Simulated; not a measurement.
Input:

Input:
```yaml
crystal:
  lattice:
    - [-1.6517828957, 1.6517828957, 5.6146665561]
    - [1.6517828957, -1.6517828957, 5.6146665561]
    - [1.6517828957, 1.6517828957, -5.6146665561]
  atoms:
    - { symbol: Nb, position: [0.0002103367, 0.0002103367, 0.0] }
    - { symbol: Nb, position: [0.7502103367, 0.2502103367, 0.5] }
    - { symbol: P, position: [0.5824196633, 0.5824196633, 0.0] }
    - { symbol: P, position: [0.3324196633, 0.8324196633, 0.5] }
kpoints:
  mp_grid: { grid: [17, 17, 17] }
  band_path:
    path:
      - [[0.0, 0.0, 0.0], [0.0, 0.0, 0.5], [0.25, 0.25, 0.25], [0.0, 0.5, 0.0], [0.0, 0.0, 0.0], [0.5, 0.5, -0.5], [0.2716370475, 0.7283629525, -0.2716370475]]  # Γ-X-P-N-Γ-M-S
      - [[-0.2716370475, 0.2716370475, 0.2716370475], [0.0, 0.0, 0.0]]  # S_0-Γ
      - [[0.0, 0.0, 0.5], [-0.0432740951, 0.0432740951, 0.5]]  # X-R
      - [[0.5, 0.5, -0.0432740951], [0.5, 0.5, -0.5]]  # G-M
    npoints: 12
basis: { xc_grid: 2 }
hamiltonian:
  xc: lda
  pseudopotentials: { paw: { folder: ./paw }, kind: paw }
scf:
  n_extra_bands: 8
  convergence: { dr2_threshold: 0.0000000001 }
  occupations: { method: gaussian, width: 0.05 }
checkpoint: { write: metal.run }
output:
  forces: true
  stress: true
  eigenvalues: true
  cutoff_correction: 700 eV
  dos:
    e_range: [-15.0, 12.0]
    de: 0.05
    nscf_kmesh: { grid: [26, 26, 26] }
    projected: { site_lists: { cell: [Nb, P] } }
```

Output (shortened):

```
basis.fft_grid_basis auto: the FFT boxes are laid along the combinations [[1, 0, 1], [0, 1, 1], [0, 0, 1]] of the cell's own vectors, 3.304, 3.304 and 6.081 Å …
Pseudopotential: Nb, paw, valence charge 13
Pseudopotential: P, paw, valence charge 5
Functional definition: SPW92
Crystal: 4 atoms, lattice volume = 61.276 Å³
Basis set: ecut = 420 eV, 1215 PW (Γ), FFT grids on a1+a3, a2+a3, a3, exchange–correlation on 48×48×90 points (8 copies of the dense FFT grid, shifted against one another)
Bands: 26, of which v1, the nominal top of the filled ones, is band 18 counted from 1 (17 counted from 0)
Symmetry: 8 space group operations
Space group: I41md (ITA 109), of the structure as read, at distance tolerance 3.9e-5 Å
k-points: 405 of 4913 (time reversal used)
SCF iter   1: F=—  HF=-10342.959839 eV  |F-HF|=—  |Δ(HF+E_count)|=         —  Δρ=7.04e-2  dr2=4.36e0  ethr=3.10e-3  ⟨swp⟩=6.1  Hψ=54275  notcnv=0  defer=134
preconditioner: auto → none
SCF iter   2: F=—  HF=-10341.773118 eV  |F-HF|=—  |Δ(HF+E_count)|=    1.19e0  Δρ=2.81e-2  dr2=4.75e-1  ethr=3.10e-3  ⟨swp⟩=3.8  Hψ=24568  notcnv=0  defer=719
SCF iter   3: F=—  HF=-10341.637993 eV  |F-HF|=—  |Δ(HF+E_count)|=   1.35e-1  Δρ=4.86e-3  dr2=6.43e-3  ethr=1.32e-3  ⟨swp⟩=2.0  Hψ=15129  notcnv=0  defer=719
SCF iter   4: F=—  HF=-10341.636729 eV  |F-HF|=—  |Δ(HF+E_count)|=   1.26e-3  Δρ=4.56e-4  dr2=1.13e-4  ethr=1.78e-5  ⟨swp⟩=2.6  Hψ=18209  notcnv=0  defer=719
SCF iter   5: F=—  HF=-10341.636710 eV  |F-HF|=—  |Δ(HF+E_count)|=   1.85e-5  Δρ=1.11e-4  dr2=2.30e-6  ethr=3.13e-7  ⟨swp⟩=2.0  Hψ=13268  notcnv=0  defer=719
SCF iter   6: F=—  HF=-10341.636710 eV  |F-HF|=—  |Δ(HF+E_count)|=   1.47e-7  Δρ=1.22e-5  dr2=9.05e-8  ethr=6.38e-9  ⟨swp⟩=2.4  Hψ=16279  notcnv=0  defer=719
SCF iter   7: F=—  HF=-10341.636710 eV  |F-HF|=—  |Δ(HF+E_count)|=   2.35e-8  Δρ=2.43e-6  dr2=3.18e-9  ethr=2.52e-10  ⟨swp⟩=2.4  Hψ=15836  notcnv=0  defer=719
SCF iter   8: F=—  HF=-10341.636710 eV  |F-HF|=—  |Δ(HF+E_count)|=  9.91e-10  Δρ=5.60e-7  dr2=1.66e-10  ethr=8.83e-12  ⟨swp⟩=2.0  Hψ=16282  notcnv=0  defer=719
SCF iter   9: F=-10341.636710 eV  HF=-10341.636710 eV  |F-HF|=3.64e-12  |Δ(HF+E_count)|=  3.46e-11  Δρ=1.16e-7  dr2=2.45e-12  ethr=1.00e-12  ⟨swp⟩=10.8  Hψ=42359  notcnv=0
SCF 1 converged in 9 iterations: F = -10341.636710 eV  dr2 = 2.45e-12
NSCF: frozen V_eff on 112 k-points
NSCF: frozen V_eff on 1330 k-points
SCF converged after 9 iterations
Free energy (F): -10341.636710 eV
Harris-Foulkes:  -10341.636710 eV  (|F-HF|=3.64e-12)
Internal energy: -10341.636078 eV  (E = F + TS)
E sigma→0 (E₀):  -10341.636394 eV
Entropy (-TS):   -0.000632 eV (-0.158 meV/atom)
Estimated correction to a cutoff of 700 eV: -0.001610 eV
Fermi energy:    15.483362 eV
--- Per-component energies (eV) ---
  E_band       = -122.670890
  E_kinetic    = 894.394266
  E_local      = -1580.424232  (includes V_loc(G=0)·N_el)
  E_nonlocal   = 264.007870
  E_hartree    = 543.916645
  E_xc         = -479.441406
  E_vxc        = -530.576873  (∫ρ·V_xc dr)
  E_paw        = -7005.905689  (= ΣΔE_a)
  E_vpaw       = -257.905318  (= ΣTr[D̂ρ^β])
  E_aug_tail   = 0.000081  (compensation charges beyond the density's cutoff)
  E_ewald      = -2979.269703
  E_core_change = 1.086091  (= ΣΔE_core)
  E_smearing   = -0.000632  (= −TS)
  E_closure    =  0.000000  (closes the sum)
  Σ components = -10341.636710   (vs F -10341.636710, Δ=0.00e0)
  [band-id]    e_kinetic+e_local+e_nonlocal+2·e_hartree+e_vxc+e_vpaw+e_augmentation_tail = -122.670917   (vs E_band -122.670890, Δ=-2.68e-5)
--- Forces (eV/Å), atoms counted from 1 ---
  atom   1  Nb     0.00000000     0.00000000     0.00027271
  atom   2  Nb     0.00000000     0.00000000     0.00027271
  atom   3  P      0.00000000     0.00000000    -0.00027282
  atom   4  P      0.00000000     0.00000000    -0.00027282
  max |Σ_I F_I| component: 2.32e-7 eV/Å
--- Stress (GPa, compression-positive) ---
       -0.000344       0.000000       0.000000
        0.000000      -0.000344       0.000000
        0.000000       0.000000       0.000578
  P = ⅓ Tr σ =  0.0000 GPa ( 0.000 kbar)
--- Band table (eV; the first three rows and the last of 405) ---
  k-point 0: bands = ["-39.1518", "-39.1024", "-15.5529", "-15.2963", "-15.2963", "-15.1339", "-15.1339", "-15.0766", "2.5735", "5.1751", "9.1574", "12.3244", "13.1980", "13.1980", "13.2287", "13.6986", "14.1218", "14.1218", "16.3156", "17.1719", "18.3275", …
  k-point 1: bands = ["-39.1499", "-39.1014", "-15.5469", "-15.3081", "-15.3050", "-15.1461", "-15.1424", "-15.0748", "2.6743", "5.2085", "9.2013", "12.1777", "13.1174", "13.1868", "13.2082", "13.5958", "14.0937", "14.2027", "16.1576", "16.9297", "18.3055", …
  k-point 2: bands = ["-39.1444", "-39.0986", "-15.5304", "-15.3410", "-15.3289", "-15.1776", "-15.1664", "-15.0734", "2.9640", "5.2904", "9.3583", "11.8099", "12.7134", "12.9194", "12.9766", "13.6472", "14.2947", "14.4193", "15.8630", "16.3501", "18.1788", …
  k-point 404: bands = ["-39.1266", "-39.1262", "-15.3385", "-15.3186", "-15.3064", "-15.2991", "-15.1311", "-15.1211", "3.6620", "3.6735", "11.3450", "11.4226", "12.3627", "12.5743", "12.6936", "12.9899", "14.7952", "15.0676", "16.5571", "16.9831", …
```

Cost: about 100 core-seconds (a rough figure) on shared cores.

Space group I4_1md. The cell was relaxed with LDA under the symmetry of its start; of distortions, only those at the zone centre were tested. The run is not spin-polarised. A small band overlap can be real or an error of a semilocal functional. Spin–orbit coupling is left out wherever it is not named.

Potentials: the earlier of the program's two PAW sets. The files were generated under PBE; for other functionals the program regenerates the frozen cores, and for LDA and PBEsol the local potential too.

The program is a plane-wave DFT code.
